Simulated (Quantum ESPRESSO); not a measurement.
```xyz
8
Lattice="5.0435 0.0000 -0.0002 0.0000 3.1301 0.0000 -0.0036 0.0000 5.4179" Properties=species:S:1:pos:R:3 pbc="T T T"
N      0.5581     0.0000     3.6101
N      0.6173     1.5651     0.9059
N      3.1497     1.5651     4.5523
N      3.1418     0.0000     1.7673
Al     2.5222     1.5651     0.9068
Al     0.0018     1.5651     4.5234
Al     0.0041     0.0000     1.7968
Ga     2.5166     0.0000     3.6094
```

Cell and atoms were relaxed with PBEsol from Materials Project entry mp-1228436, within its symmetry.

Task: What does PBE (stringent potentials; Quantum ESPRESSO, PseudoDojo norm-conserving, 114 Ry, without SOC) give for the electronic structure near the Fermi level?

Result: The PBE gap is direct, 3.57 eV at Γ. Spin-orbit splittings are left out.

The structure is a Materials Project entry; no match was found in the copy of COD used, and its stability was not checked.
